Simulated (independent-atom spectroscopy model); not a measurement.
Simulated ion backscattering from a thin film (Rutherford cross sections with L'Ecuyer screening, mean atomic weights, no energy loss or resonances); ideal resolution, and atoms about as light as the ion give no peak. Conditions: 2 MeV ⁴He ions, scattering angle 170°.

Q: Which composition gives this spectrum?

```tsv
energy (keV)	relative intensity
1434	13.6
1722	100.0
```

In this model the signal per atom, relative to the largest, is 0.227 for the peak at 1434, 1.00 for the peak at 1722.

A. Ti₃Pd
B. Ti₂Pd
C. TiPd
D. Ti₃Pd₅

A: D. Assignments: 1434 Ti, 1722 Pd. Intensity over signal per atom gives Ti 13.6/0.227 ≈ 60, Pd 100.0/1.00 ≈ 100, in the ratio 3 : 5.
